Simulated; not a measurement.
AlPt$_{3}$ (space group I4/mcm)

```
CELL_PARAMETERS angstrom
     -2.70838     2.70838     3.89428
      2.70838    -2.70838     3.89428
      2.70838     2.70838    -3.89428
ATOMIC_POSITIONS crystal
  Al 0.75000 0.25000 0.50000
  Al 0.25000 0.75000 0.50000
  Pt 0.75000 0.75000 0.00000
  Pt 0.25000 0.25000 0.00000
  Pt 0.21426 0.71426 0.92852
  Pt 0.78574 0.28574 0.07148
  Pt 0.71426 0.78574 0.50000
  Pt 0.28574 0.21426 0.50000
```

The slice is a (001) plane (indices of the conventional cell) through the point (0.750, 0.750, 0.000) (fractional), spanned by u = [101] and v = [011] in vectors of this cell: u (5.42 Å) and v (5.42 Å, at 90° to u). It covers one period; positions are fractions (u, v).

Computed with LDA (plane waves to 420 eV, PAW, scalar-relativistic). k mesh 12×12×12. These are valence fields of a PAW run, semicore shells included where kept as valence: close to a nucleus they are smooth pseudo fields. AlPt3 is run without spin polarisation. AlPt3 was relaxed with its symmetry unable to fall. Spin-orbit coupling is left out, though Pt is heavy. This structure of AlPt3 comes from the Materials Project and wasn't matched to a measured cell, so whether it has been observed is unchecked.

Task: What is the ELF at the midpoint of the shortest Al–Pt line in this plane (2.71 Å)?

Result: 0.39.

Task: What is the valence density on the shortest Al–Pt line in this plane (2.71 Å), at its midpoint?

Result: 0.33 e/Å³.

Task: Predict the map of the electron localisation function (ELF) on the slice.

Result: 
```
|xx@%*=+**: xxx :**+=*%@x|
|x@@#+==++-  x  -++==+#@@|
|%%#+=--===-:::-===--=+#%|
|**+=--:--=+***+=--:--=+*|
|+==--:::-=+***+=-:::--==|
|++=-:::::-=+++=-:::::-=+|
|**+=-:::--==+==--:::-=+*|
|**+=--:--=+***+=--:--=+*|
|::-===--=+#%%%#+=--===-:|
|x  -++==+#@@x@@#+==++-  |
|xx :**+=*%@xxx@%*=+**: x|
|xxx:**++*%xxxxx%*++**:xx|
|xx :**+=*%@xxx@%*=+**: x|
|x  -++==+#@@x@@#+==++-  |
|::-===--=+#%%%#+=--===-:|
|**+=--:--=+***+=--:--=+*|
|**+=-:::--==+==--:::-=+*|
|++=-:::::-=+++=-:::::-=+|
|+==--:::-=+***+=-:::--==|
|**+=--:--=+***+=--:--=+*|
|%%#+=--===-:::-===--=+#%|
|x@@#+==++-  x  -++==+#@@|
|xx@%*=+**: xxx :**+=*%@x|
|xxx%*++**:xxxxx:**++*%xx|
```
Scale: ten equal steps from 0.02 (start of ' ') to 0.66 (end of '@'), in the order ' .:-=+*#%@'. Values: electron localisation function (ELF). The map has 24 points along u (one character each, u = 0 at the left) and 24 along v (v = 0 in the bottom row). Points within 0.5 Å of a nucleus are blanked (x), as the pseudised field means little there.
